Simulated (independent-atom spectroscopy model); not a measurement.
Calculated: angle-resolved photoelectron peak ratio of a uniform film on a substrate, with effective attenuation lengths from TPP-2M inelastic mean free paths (nominal band gaps) corrected for elastic scattering by the single-scattering albedo, Dirac-Hartree-Slater cross sections, magic-angle geometry in the dipole approximation. Angles are from the surface normal. Film Ru (12.08 g/cm³) on InP (4.81 g/cm³), photon energy 5414.7 eV, peaks Ru 2p3/2 (film) and In 2p3/2 (substrate).

Attenuation lengths: 2.46 nm for the film peak in the film, 1.69 nm for the substrate peak in the film and 2.98 nm in the substrate.

Question: The model is R = R∞·[1 − exp(−d/(L_f cos θ))]/exp(−d/(L_s cos θ)), with L_f and L_s the lengths of the film and substrate peaks in the film, and R∞ = 1.930 the ratio of the two bulk signals. How thick is the film?

```
emission angle (°)  film/substrate ratio
                 0                  24.9
                10                  26.1
                20                  30.3
                30                  39.7
                40                  61.8
                45                  84.6
                50                   127
                55                   215
```

Answer: d = 4.6 nm. At normal emission 1 − exp(−d/L_f) = 0.846 and exp(−d/L_s) = 0.0656, which gives R ≈ 24.9.
